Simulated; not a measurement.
Input file:

```yaml
crystal:
  lattice:
    - [4.9002389126, 0.0, 0.0]
    - [-2.4501194563, 4.2437313829, 0.0]
    - [0.0, 0.0, 2.9552214936]
  atoms:
    - { symbol: Sc, position: [0.0, 0.0, 0.0] }
    - { symbol: Co, position: [0.5, 0.0, 0.5], spin: 3.0 }
    - { symbol: Co, position: [0.5, 0.5, 0.5], spin: 3.0 }
    - { symbol: Co, position: [0.0, 0.5, 0.5], spin: 3.0 }
    - { symbol: B, position: [0.3333333333, 0.6666666667, 0.0] }
    - { symbol: B, position: [0.6666666667, 0.3333333333, 0.0] }
basis:
  ecutwfc: 500
kpoints:
  mp_grid: { grid: [9, 9, 12] }
  band_path:
    path:
      - [[0.0, 0.0, 0.0], [0.5, 0.0, 0.0], [0.33333333, 0.33333333, 0.0], [0.0, 0.0, 0.0], [0.0, 0.0, 0.5], [0.5, 0.0, 0.5], [0.33333333, 0.33333333, 0.5], [0.0, 0.0, 0.5]]
      - [[0.5, 0.0, 0.5], [0.5, 0.0, 0.0]]
      - [[0.33333333, 0.33333333, 0.5], [0.33333333, 0.33333333, 0.0]]
    npoints: 14
hamiltonian:
  xc: r2scan
scf:
  occupations: { method: gaussian, width: 0.1 }
  n_extra_bands: 15
output:
  forces: true
  stress: true
  eigenvalues: true
  populations: true
  dos: { projected: true, de: 0.02, nscf_kmesh: { grid: [14, 14, 18] } }
  bader: true
  write_density: true
  write_potential: true
  elf: true
  volumetric_format: npy
magnetization:
  spin_polarized: true
```

Run as
```bash
dft run input.yaml --threads 1 --pin off --max-ram 2560MiB --backend cpu --events-out ev --progress --plain --runs-dir out
```

Method: DFT r2SCAN, scalar-relativistic, plane waves, PAW.

From the run's log, abridged (iterations and final results):

```
SCF iter   1: F=—  HF=-17851.973381 eV  |F-HF|=—  |Δ(HF+E_count)|=         —  Δρ=1.45e-1 (↑1.45e-1 ↓9.91e-2) dr2=2.60e1  dr2_τ=2.18e-1  dr2_m=5.75e-1  M=6.816 μB ∫|m|=7.790 μB  β_m=1.00  ethr=3.10e-3  ⟨swp⟩=6.0  Hψ=28873  notcnv=0  defer=8
Mixer restart at iter 1: flushing history
spin=Collinear: Kerker preconditioning applied to the charge; magnetization (m = ρ↑ − ρ↓) channel mixes plain (no charge-response kernel on spin).
SCF iter   2: F=—  HF=-17845.363458 eV  |F-HF|=—  |Δ(HF+E_count)|=    6.61e0  Δρ=3.79e-2 (↑3.79e-2 ↓2.34e-2) dr2=1.87e0  dr2_τ=1.09e-1  dr2_m=1.58e-1  M=5.744 μB ∫|m|=7.469 μB  β_m=1.00  ethr=3.10e-3  ⟨swp⟩=3.0  Hψ=18180  notcnv=0  defer=903  κ⁻¹=1.0e0(r=1)
SCF iter   3: F=—  HF=-17845.884053 eV  |F-HF|=—  |Δ(HF+E_count)|=   5.21e-1  Δρ=3.29e-2 (↑1.60e-2 ↓3.29e-2) dr2=5.92e-1  dr2_τ=1.31e-2  dr2_m=1.79e-1  M=4.981 μB ∫|m|=6.992 μB  β_m=1.00  ethr=2.75e-3  ⟨swp⟩=2.0  Hψ=11090  notcnv=0  defer=917  κ⁻¹=2.0e-2(r=2)
SCF iter   4: F=—  HF=-17847.328158 eV  |F-HF|=—  |Δ(HF+E_count)|=    1.44e0  Δρ=3.10e-2 (↑1.19e-2 ↓3.10e-2) dr2=5.87e-1  dr2_τ=6.27e-3  dr2_m=1.61e-1  M=4.405 μB ∫|m|=6.547 μB  β_m=1.00  ethr=8.71e-4  ⟨swp⟩=2.3  Hψ=12438  notcnv=0  defer=917  κ⁻¹=2.3e-3(r=3)
SCF iter   5: F=—  HF=-17849.308737 eV  |F-HF|=—  |Δ(HF+E_count)|=    1.98e0  Δρ=2.22e-2 (↑8.72e-3 ↓2.22e-2) dr2=5.76e-1  dr2_τ=1.46e-3  dr2_m=6.86e-2  M=3.561 μB ∫|m|=5.818 μB  β_m=1.00  ethr=8.63e-4  ⟨swp⟩=2.7  Hψ=15058  notcnv=0  defer=972  κ⁻¹=3.3e-4(r=4)
SCF iter   6: F=—  HF=-17850.287906 eV  |F-HF|=—  |Δ(HF+E_count)|=   9.79e-1  Δρ=1.17e-2 (↑1.07e-2 ↓1.17e-2) dr2=1.78e-1  dr2_τ=1.08e-3  dr2_m=4.64e-2  M=3.032 μB ∫|m|=5.154 μB  β_m=1.00  ethr=8.47e-4  ⟨swp⟩=2.2  Hψ=11872  notcnv=0  defer=902  κ⁻¹=2.6e-4(r=5)
SCF iter   7: F=—  HF=-17851.390605 eV  |F-HF|=—  |Δ(HF+E_count)|=         —  Δρ=5.67e-2 (↑5.67e-2 ↓5.42e-2) dr2=1.71e-1  dr2_τ=1.66e-2  dr2_m=1.58e0  M=1.091 μB ∫|m|=2.345 μB  β_m=1.00  ethr=2.62e-4  ⟨swp⟩=2.7  Hψ=16480  notcnv=0  defer=974
Mixer restart at iter 7: flushing history
SCF iter   8: F=—  HF=-17851.104394 eV  |F-HF|=—  |Δ(HF+E_count)|=   2.86e-1  Δρ=2.59e-2 (↑2.59e-2 ↓1.51e-2) dr2=7.50e-1  dr2_τ=3.10e-3  dr2_m=1.84e-2  M=1.157 μB ∫|m|=2.117 μB  β_m=1.00  ethr=7.35e-5  ⟨swp⟩=2.1  Hψ=16416  notcnv=0  defer=1020
SCF iter   9: F=—  HF=-17851.092763 eV  |F-HF|=—  |Δ(HF+E_count)|=   1.16e-2  Δρ=8.49e-3 (↑8.49e-3 ↓4.10e-3) dr2=1.16e-1  dr2_τ=3.67e-3  dr2_m=4.06e-3  M=1.156 μB ∫|m|=2.001 μB  β_m=1.00  ethr=7.35e-5  ⟨swp⟩=2.0  Hψ=15837  notcnv=0  defer=1036  κ⁻¹=1.0e0(r=1)
SCF iter  10: F=—  HF=-17851.093180 eV  |F-HF|=—  |Δ(HF+E_count)|=   4.16e-4  Δρ=3.61e-3 (↑3.61e-3 ↓2.56e-3) dr2=3.32e-2  dr2_τ=2.05e-4  dr2_m=1.35e-3  M=1.139 μB ∫|m|=1.886 μB  β_m=1.00  ethr=7.35e-5  ⟨swp⟩=2.1  Hψ=11804  notcnv=0  defer=1057  κ⁻¹=2.0e-2(r=2)
SCF iter  11: F=—  HF=-17851.086426 eV  |F-HF|=—  |Δ(HF+E_count)|=   6.75e-3  Δρ=2.22e-3 (↑1.66e-3 ↓2.22e-3) dr2=9.60e-3  dr2_τ=1.36e-4  dr2_m=2.42e-4  M=1.119 μB ∫|m|=1.796 μB  β_m=1.00  ethr=4.88e-5  ⟨swp⟩=2.0  Hψ=9913  notcnv=0  defer=1058  κ⁻¹=6.6e-3(r=3)
SCF iter  12: F=—  HF=-17851.087110 eV  |F-HF|=—  |Δ(HF+E_count)|=   6.84e-4  Δρ=1.73e-3 (↑1.73e-3 ↓1.71e-3) dr2=4.64e-3  dr2_τ=2.47e-5  dr2_m=1.87e-5  M=1.088 μB ∫|m|=1.700 μB  β_m=1.00  ethr=1.41e-5  ⟨swp⟩=2.2  Hψ=13156  notcnv=0  defer=1059  κ⁻¹=2.2e-4(r=4)
SCF iter  13: F=—  HF=-17851.089659 eV  |F-HF|=—  |Δ(HF+E_count)|=   2.55e-3  Δρ=1.20e-3 (↑3.77e-4 ↓1.20e-3) dr2=1.06e-3  dr2_τ=5.23e-6  dr2_m=1.31e-4  M=1.085 μB ∫|m|=1.718 μB  β_m=1.00  ethr=6.82e-6  ⟨swp⟩=2.5  Hψ=12016  notcnv=0  defer=1056  κ⁻¹=1.4e-5(r=5)
SCF iter  14: F=—  HF=-17851.089805 eV  |F-HF|=—  |Δ(HF+E_count)|=   1.46e-4  Δρ=5.41e-4 (↑2.77e-4 ↓5.41e-4) dr2=2.27e-4  dr2_τ=1.63e-6  dr2_m=3.48e-5  M=1.079 μB ∫|m|=1.697 μB  β_m=1.00  ethr=1.56e-6  ⟨swp⟩=1.7  Hψ=9674  notcnv=0  defer=1056  κ⁻¹=1.3e-5(r=6)
SCF iter  15: F=—  HF=-17851.089944 eV  |F-HF|=—  |Δ(HF+E_count)|=   1.39e-4  Δρ=2.27e-4 (↑1.85e-4 ↓2.27e-4) dr2=4.73e-5  dr2_τ=4.94e-7  dr2_m=2.36e-6  M=1.070 μB ∫|m|=1.670 μB  β_m=1.00  ethr=3.33e-7  ⟨swp⟩=2.0  Hψ=11991  notcnv=0  defer=1056  κ⁻¹=8.8e-6(r=7)
SCF iter  16: F=—  HF=-17851.090092 eV  |F-HF|=—  |Δ(HF+E_count)|=   1.48e-4  Δρ=1.88e-4 (↑1.60e-4 ↓1.88e-4) dr2=1.09e-5  dr2_τ=2.11e-7  dr2_m=1.24e-5  M=1.067 μB ∫|m|=1.667 μB  β_m=1.00  ethr=6.95e-8  ⟨swp⟩=2.0  Hψ=13990  notcnv=0  defer=1053  κ⁻¹=4.6e-6(r=8)
SCF iter  17: F=—  HF=-17851.090123 eV  |F-HF|=—  |Δ(HF+E_count)|=   3.11e-5  Δρ=8.43e-5 (↑4.95e-5 ↓8.43e-5) dr2=2.52e-6  dr2_τ=5.18e-8  dr2_m=5.68e-7  M=1.062 μB ∫|m|=1.653 μB  β_m=1.00  ethr=1.60e-8  ⟨swp⟩=2.0  Hψ=13763  notcnv=0  defer=1053  κ⁻¹=8.1e-6(r=8)
SCF iter  18: F=—  HF=-17851.090136 eV  |F-HF|=—  |Δ(HF+E_count)|=   1.25e-5  Δρ=5.76e-5 (↑3.39e-5 ↓5.76e-5) dr2=1.12e-6  dr2_τ=1.83e-8  dr2_m=4.32e-7  M=1.060 μB ∫|m|=1.652 μB  β_m=1.00  ethr=3.70e-9  ⟨swp⟩=2.0  Hψ=14046  notcnv=0  defer=1052  κ⁻¹=4.1e-6(r=8)
SCF iter  19: F=—  HF=-17851.090140 eV  |F-HF|=—  |Δ(HF+E_count)|=   4.48e-6  Δρ=3.70e-5 (↑1.60e-5 ↓3.70e-5) dr2=8.78e-7  dr2_τ=4.96e-9  dr2_m=1.07e-7  M=1.059 μB ∫|m|=1.649 μB  β_m=1.00  ethr=1.64e-9  ⟨swp⟩=2.0  Hψ=13736  notcnv=0  defer=1052  κ⁻¹=3.6e-6(r=8)
SCF iter  20: F=—  HF=-17851.090142 eV  |F-HF|=—  |Δ(HF+E_count)|=   1.32e-6  Δρ=9.46e-6 (↑8.89e-6 ↓9.46e-6) dr2=1.00e-7  dr2_τ=1.89e-9  dr2_m=5.73e-9  M=1.058 μB ∫|m|=1.647 μB  β_m=1.00  ethr=1.29e-9  ⟨swp⟩=2.0  Hψ=13464  notcnv=0  defer=1052  κ⁻¹=1.1e-5(r=8)
SCF iter  21: F=—  HF=-17851.090142 eV  |F-HF|=—  |Δ(HF+E_count)|=   1.95e-7  Δρ=6.63e-6 (↑4.99e-6 ↓6.63e-6) dr2=2.28e-8  dr2_τ=6.55e-10  dr2_m=8.69e-9  M=1.058 μB ∫|m|=1.646 μB  β_m=1.00  ethr=1.47e-10  ⟨swp⟩=2.0  Hψ=13999  notcnv=0  defer=1052  κ⁻¹=5.0e-6(r=8)
SCF iter  22: F=-17851.090142 eV  HF=-17851.090142 eV  |F-HF|=1.75e-8  |Δ(HF+E_count)|=   7.14e-8  Δρ=2.59e-6 (↑2.10e-6 ↓2.59e-6) dr2=5.27e-9  dr2_τ=1.16e-10  dr2_m=4.47e-10  M=1.058 μB ∫|m|=1.646 μB  ethr=3.36e-11  ⟨swp⟩=12.4  Hψ=54858  notcnv=0
SCF 1 converged in 22 iterations: F = -17851.090142 eV  dr2 = 5.27e-9
this state was not tested for a lower state beside it, because the mixer in use, unlike msr1, does not test its closes by its own steps (another_mixer; see scf.mixing.algorithm and scf.lower_state_search)
SCF converged after 22 iterations
Magnetization: 1.0575 μB (34.5288 up, 33.4712 down)
Absolute magnetization: 1.6471 μB (∫|ρ↑−ρ↓|, with the PAW one-centre terms)
Spin contamination: 0.1023 ħ² per cell (⟨S²⟩ above its minimum at these occupations)
Per-site moments (μB) at R_I (Å): [(-0.10463438, 1.16702613), (0.43195068, 0.84379816), (0.43195068, 0.84379816), (0.43195068, 0.84379816), (-0.01098472, 0.84379816), (-0.01098472, 0.84379816)]
Free energy (F): -17851.090142 eV
Harris-Foulkes:  -17851.090142 eV  (|F-HF|=1.75e-8)
Internal energy: -17851.077768 eV  (E = F + TS)
E sigma→0 (E₀):  -17851.083955 eV
Entropy (-TS):   -0.012374 eV (-2.062 meV/atom)
Fermi energy:    16.032033 eV
--- Per-component energies (eV) ---
  E_band       = -981.986130
  E_kinetic    = 1731.966825
  E_local      = -10774.106437  (includes V_loc(G=0)·N_el)
  E_nonlocal   = 1465.326163
  E_hartree    = 4553.036258
  E_xc         = -641.487995
  E_vxc        = -923.034429  (∫ρ·V_xc dr)
  E_paw        = -5692.795739  (= ΣΔE_a)
  E_vpaw       = -1646.587332  (= ΣTr[D̂ρ^β])
  E_aug_tail   = 0.000118  (compensation charges beyond the density's cutoff)
  E_vtau       = 58.371049  (kinetic-family band-sum trace: ∫τ·v_τ [+ j·A + Jᵃ·Aᵃ] dr)
  E_ewald      = -8491.855967
  E_core_change = -1.160995  (= ΣΔE_core)
  E_smearing   = -0.012374  (= −TS)
--- Forces (eV/Å), atoms counted from 1 ---
  atom   1  Sc     0.00000000     0.00000000     0.00000000
  atom   2  Co     0.00000000     0.00000000     0.00000000
  atom   3  Co     0.00000000     0.00000000     0.00000000
  atom   4  Co     0.00000000     0.00000000     0.00000000
  atom   5  B      0.00000000     0.00000000     0.00000000
  atom   6  B      0.00000000     0.00000000     0.00000000
--- Stress (GPa, compression-positive) ---
       -2.060069       0.000000       0.000000
        0.000000      -2.060069       0.000000
        0.000000       0.000000      -7.026704
  P = ⅓ Tr σ = -3.7156 GPa (-37.156 kbar)
--- Band table (eV; the first three rows and the last of 168) ---
  k-point 0 ↑: bands = ["-82.8042", "-82.7702", "-82.7702", "-44.9898", "-44.7960", "-44.7612", "-44.7612", "-44.7479", "-44.7479", "-44.2591", "-44.2591", "-44.1664", "-35.2427", "-12.8717", "-12.8717", "-12.6794", "4.1407", "9.5574", "9.9251", "9.9251", "11.1644", "11.3841", "11.9389", "12.9166", "12.9166", "13.8574", "13.8574", "14.6964", "14.6964", "14.7820", "14.7820", "15.0747", "15.0747", "15.2715", "16.4071", "17.2972", "17.3839", "17.3839", "17.4450", "20.1144", "20.1144", "21.2428", "21.2428", "23.1852", "24.1780", "24.1780", "24.9928", "29.1192", "29.3913"]
  k-point 1 ↑: bands = ["-82.8041", "-82.7701", "-82.7701", "-44.9896", "-44.7982", "-44.7631", "-44.7631", "-44.7477", "-44.7477", "-44.2589", "-44.2589", "-44.1663", "-35.2385", "-12.8676", "-12.8676", "-12.7149", "4.2603", "9.4024", "10.0523", "10.0523", "11.3444", "11.3614", "11.9722", "12.9424", "12.9424", "13.4825", "13.4825", "14.7949", "14.7949", "14.9193", "14.9193", "15.1855", "15.1855", "15.2438", "16.4079", "16.9179", "17.3227", "17.3227", "17.7186", "20.0043", "20.0043", "21.2166", "21.2166", "23.1883", "24.4006", "24.4757", "24.4757", "29.5578", "29.8995"]
  k-point 2 ↑: bands = ["-82.8038", "-82.7697", "-82.7697", "-44.9891", "-44.8040", "-44.7685", "-44.7685", "-44.7471", "-44.7471", "-44.2584", "-44.2584", "-44.1659", "-35.2270", "-12.8564", "-12.8564", "-12.8110", "4.6138", "9.0841", "10.4260", "10.4260", "11.1509", "11.8003", "12.0978", "12.9217", "12.9217", "13.0142", "13.0142", "14.8309", "14.8309", "14.8822", "14.8822", "15.1692", "15.6124", "15.6124", "16.2453", "16.4101", "17.1257", "17.1257", "18.2158", "19.8932", "19.8932", "21.1422", "21.1422", "23.1902", "23.2785", "25.1691", "25.1691", "28.0425", "28.0425"]
  k-point 83 ↓: bands = ["-82.0803", "-82.0803", "-82.0628", "-44.1603", "-44.1603", "-44.0263", "-43.9160", "-43.9160", "-43.8962", "-43.7916", "-43.7354", "-43.7354", "-35.2819", "-13.3130", "-12.9144", "-12.9144", "8.1333", "8.1333", "10.1168", "10.1168", "11.0559", "12.4692", "12.4692", "13.2524", "13.2524", "13.3384", "13.7951", "14.6674", "15.0143", "15.0143", "15.2217", "15.2217", "16.1644", "16.2221", "16.2221", "16.3102", "17.1546", "19.0727", "19.0727", "19.2849", "19.2849", "20.8684", "22.2810", "22.2810", "22.6419", "25.7561", "25.7561", "26.0232", "27.3777"]
--- Löwdin populations: 6 sites ---
  site symbol q [e]    m [muB]
     0     Sc     10.3820    -0.1704
     1     Co     16.4466     0.4361
     2     Co     16.4466     0.4361
     3     Co     16.4466     0.4361
     4      B      3.8972    -0.0194
     5      B      3.8972    -0.0194
  spilling = 0.007113 (of n_electrons = 68.000000)
--- Bader charges: 6 sites ---
  site symbol charge [e]  shift [e]    m [muB]
     0     Sc      1.6258     0.0002    -0.1169
     1     Co     -0.2415     0.0128     0.4135
     2     Co     -0.2415     0.0128     0.4135
     3     Co     -0.2415     0.0128     0.4135
     4      B     -0.4506     0.0191    -0.0331
     5      B     -0.4506     0.0191    -0.0331
  estimated error of the sums over rays = 8.1e-4 e
```

The calculation finished and met its thresholds.

Time: 2.7 min on 1 thread of Intel(R) Xeon(R) 6975P-C (Granite Rapids), on a shared host, peak memory 1.2 GiB.

The state reached may not be the lowest one.